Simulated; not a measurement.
## Calculated with an electronic-structure code: In4Pd, relaxation

Input:

```yaml
crystal:
  lattice:
    - [-6.422595, 0.0, 0.0]
    - [0.0, -6.426343, 0.0]
    - [0.0, 3.213171, 5.772535]
  atoms:
    - { symbol: In, position: [0.8361, 0.7813, 0.2416] }
    - { symbol: In, position: [0.1639, 0.4603, 0.2416] }
    - { symbol: In, position: [0.6639, 0.2813, 0.2416] }
    - { symbol: In, position: [0.3361, 0.9603, 0.2416] }
    - { symbol: Pd, position: [0.0, 0.0, 0.0] }
    - { symbol: Pd, position: [0.5, 0.5, 0.0] }
    - { symbol: In, position: [0.6688, 0.6949, 0.7182] }
    - { symbol: In, position: [0.3312, 0.0233, 0.7182] }
    - { symbol: In, position: [0.8312, 0.1949, 0.7182] }
    - { symbol: In, position: [0.1688, 0.5233, 0.7182] }
  symmetry: { tolerance: 0.0003 }
kpoints:
  mp_grid: { grid: [4, 5, 5], shift: [0, 0, 0] }
magnetization:
  spin_polarized: false
scf:
  occupations: { method: methfessel_paxton, width: 0.1452 }
  lower_state_search: "off"
hamiltonian:
  pseudopotentials: { kind: paw }
  xc: pbe
basis:
  ecutwfc: 420
  fft_grid_basis: typed
relax:
  max_steps: 80
  f_tol: 0.03
output:
  forces: true
  stress: true
  eigenvalues: true
  bader: true
  populations: true
  elf: true
  write_potential: true
  volumetric_format: npy
  dos:
    e_range: [-12, 8]
    de: 0.05
    projected: { site_lists: { In: [In], Pd: [Pd] } }
  write_density: true
checkpoint:
  read: saved_state
```

The command:

```bash
dft run input.yaml --threads 2 --pin off --max-ram 3584MiB --backend cpu --events-out ev --progress --plain --runs-dir out
```

Origin of the cell: a known structure type with other elements, at an estimated volume, so it need not be a known compound.

The saved state is a converged single point of the same cell.

Steps:

```json
{"step": "1", "ΔF (meV/atom)": "0.0", "max force component (eV/Å)": "0.423", "SCF iterations": "7", "step was": "accepted"}
{"step": "2", "ΔF (meV/atom)": "-15.6", "max force component (eV/Å)": "0.201", "SCF iterations": "6", "step was": "accepted"}
{"step": "3", "ΔF (meV/atom)": "-17.3", "max force component (eV/Å)": "0.044", "SCF iterations": "6", "step was": "accepted"}
{"step": "4", "ΔF (meV/atom)": "-17.5", "max force component (eV/Å)": "0.001", "SCF iterations": "6", "step was": "accepted"}
```

Step 1, with forces in eV/Å:

```xyz
10
Lattice="-6.423 0.000 0.000 0.000 -6.426 0.000 0.000 3.213 5.773" Properties=species:S:1:pos:R:3:forces:R:3 pbc="T T T" step=1
In   -5.370   -4.245    1.395    0.225   -0.247   -0.110
In   -1.053   -2.182    1.395   -0.225    0.247   -0.110
In   -4.264   -1.031    1.395   -0.225   -0.247   -0.110
In   -2.159   -5.395    1.395    0.225    0.247   -0.110
Pd    0.000    0.000    0.000    0.000    0.000   -0.423
Pd   -3.211   -3.213    0.000    0.000    0.000   -0.423
In   -4.295   -2.158    4.146   -0.195    0.184    0.321
In   -2.127    2.158    4.146    0.195   -0.184    0.321
In   -5.338    1.055    4.146    0.195    0.184    0.321
In   -1.084   -1.055    4.146   -0.195   -0.184    0.321
```

Step 2, with forces in eV/Å:

```xyz
10
Lattice="-6.423 0.000 0.000 0.000 -6.426 0.000 0.000 3.213 5.773" Properties=species:S:1:pos:R:3:forces:R:3 pbc="T T T" step=2
In   -5.301   -4.319    1.366   -0.033   -0.024    0.201
In   -1.121   -2.107    1.366    0.033    0.024    0.201
In   -4.333   -1.106    1.366    0.033   -0.024    0.201
In   -2.090   -5.320    1.366   -0.033    0.024    0.201
Pd    0.000    0.000   -0.077    0.000    0.000   -0.093
Pd   -3.211   -3.213   -0.077    0.000    0.000   -0.093
In   -4.339   -2.115    4.213    0.034    0.055   -0.154
In   -2.084    2.115    4.213   -0.034   -0.055   -0.154
In   -5.295    1.098    4.213   -0.034    0.055   -0.154
In   -1.128   -1.098    4.213    0.034   -0.055   -0.154
```

Step 3, with forces in eV/Å:

```xyz
10
Lattice="-6.423 0.000 0.000 0.000 -6.426 0.000 0.000 3.213 5.773" Properties=species:S:1:pos:R:3:forces:R:3 pbc="T T T" step=3
In   -5.295   -4.330    1.394   -0.014    0.007   -0.040
In   -1.127   -2.096    1.394    0.014   -0.007   -0.040
In   -4.338   -1.117    1.394    0.014    0.007   -0.040
In   -2.084   -5.310    1.394   -0.014   -0.007   -0.040
Pd    0.000    0.000   -0.092    0.000    0.000   -0.009
Pd   -3.211   -3.213   -0.092    0.000    0.000   -0.009
In   -4.339   -2.102    4.192    0.017    0.007    0.044
In   -2.084    2.102    4.192   -0.017   -0.007    0.044
In   -5.295    1.111    4.192   -0.017    0.007    0.044
In   -1.128   -1.111    4.192    0.017   -0.007    0.044
```

Step 4, with forces in eV/Å:

```xyz
10
Lattice="-6.423 0.000 0.000 0.000 -6.426 0.000 0.000 3.213 5.773" Properties=species:S:1:pos:R:3:forces:R:3 pbc="T T T" step=4
In   -5.303   -4.327    1.389    0.001    0.000    0.000
In   -1.120   -2.099    1.389   -0.001    0.000    0.000
In   -4.331   -1.114    1.389   -0.001    0.000    0.000
In   -2.092   -5.312    1.389    0.001    0.000    0.000
Pd    0.000    0.000   -0.093    0.000    0.000    0.000
Pd   -3.211   -3.213   -0.093    0.000    0.000    0.000
In   -4.331   -2.100    4.198   -0.001    0.001    0.000
In   -2.092    2.100    4.198    0.001   -0.001    0.000
In   -5.303    1.114    4.198    0.001    0.001    0.000
In   -1.120   -1.114    4.198   -0.001   -0.001    0.000
```

```
Free energy lowered by  : 17.5 meV/atom
Final pressure          : 1.96 GPa
Relaxation steps listed : 4
```

Caveats: the SCF threshold is looser than advised for a stress; the relaxation held the start's symmetry, so the end may be a saddle point.

It ran for 75 s on 2 threads of AMD EPYC 9R45 96-Core Processor (Zen 5), with other jobs on the host, peak memory 0.87 GiB, from a saved density.
